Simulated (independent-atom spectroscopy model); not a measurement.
## X-ray reflectivity of InSb / Al₂O₃ / Si

Calculated: specular X-ray reflectivity by Parratt recursion with Névot-Croce roughness and Henke factors; no beam divergence or background; θ is the grazing angle of incidence, not 2θ. Photon energy 8047.8 eV; layers from the top.

```
layer  density (g/cm³)  thickness (nm)  roughness of its top (nm)
 InSb              5.5            6.91                       0.95
Al₂O₃             3.88            4.87                       0.74
   Si             2.33       substrate                        0.8
```

(θ (°), log₁₀ R): (0.100, -0.03), (0.150, -0.05), (0.200, -0.08), (0.250, -0.21), (0.300, -0.43), (0.350, -0.76), (0.400, -1.23), (0.450, -1.72), (0.500, -2.00), (0.550, -2.09), (0.600, -2.22), (0.650, -2.46), (0.700, -2.86), (0.750, -3.47), (0.800, -3.92), (0.850, -3.57), (0.900, -3.38), (0.950, -3.38), (1.000, -3.51), (1.050, -3.77), (1.100, -4.15), (1.150, -4.64), (1.200, -4.95), (1.250, -4.90), (1.300, -4.88), (1.350, -5.02), (1.400, -5.35), (1.450, -5.91), (1.500, -6.27), (1.550, -5.87), (1.600, -5.64), (1.650, -5.60), (1.700, -5.70), (1.750, -5.92), (1.800, -6.27), (1.850, -6.82), (1.900, -7.77), (1.950, -7.93), (2.000, -7.47), (2.050, -7.40), (2.100, -7.54), (2.150, -7.86), (2.200, -8.33), (2.250, -8.64), (2.300, -8.47), (2.350, -8.34), (2.400, -8.36), (2.450, -8.49), (2.500, -8.71), (2.550, -8.98)

The reflectivity stays below one half from 0.3° on. Away from its ends the grid shows 5 minima deeper than 0.02 in log₁₀ R, and log₁₀ R is -9.0 at 2.55°.
